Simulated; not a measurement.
A starting guess for B:

```
CELL_PARAMETERS angstrom
      4.13844     0.00000     0.00000
      0.00000     4.13844     0.00000
      0.00000     0.00000     4.13844
ATOMIC_POSITIONS crystal
  B  0.20168 0.50000 0.50000
  B  0.79832 0.50000 0.50000
  B  0.50000 0.20168 0.50000
  B  0.50000 0.79832 0.50000
  B  0.50000 0.50000 0.20168
  B  0.50000 0.50000 0.79832
```

### Question
What pressure and largest force component does r²SCAN in a plane-wave PAW code find here?

### Answer
1.9 GPa and 1.76 eV/Å.

### Question
Cell and atoms are relaxed under the start's symmetry. What changes?

### Answer
The volume grows by 0.4 % and the energy changes by -25 meV/atom; space group Pm-3m. Structure at the end of this first relaxation, on a coarse k-mesh:
```
CELL_PARAMETERS angstrom
      4.14385     0.00000     0.00000
      0.00000     4.14385     0.00000
      0.00000     0.00000     4.14385
ATOMIC_POSITIONS crystal
  B  0.19520 0.50000 0.50000
  B  0.80480 0.50000 0.50000
  B  0.50000 0.19520 0.50000
  B  0.50000 0.80480 0.50000
  B  0.50000 0.50000 0.19520
  B  0.50000 0.50000 0.80480
```

The start of the workflow was typed in or built on a structure type; neither database checked (COD, Materials Project) lists it. It is not the phase usual at ambient conditions (space group No. 166). The r²SCAN relaxation kept the symmetry of its start; its stability against distortions is not shown here.

Potentials: the later of the program's two PAW sets.
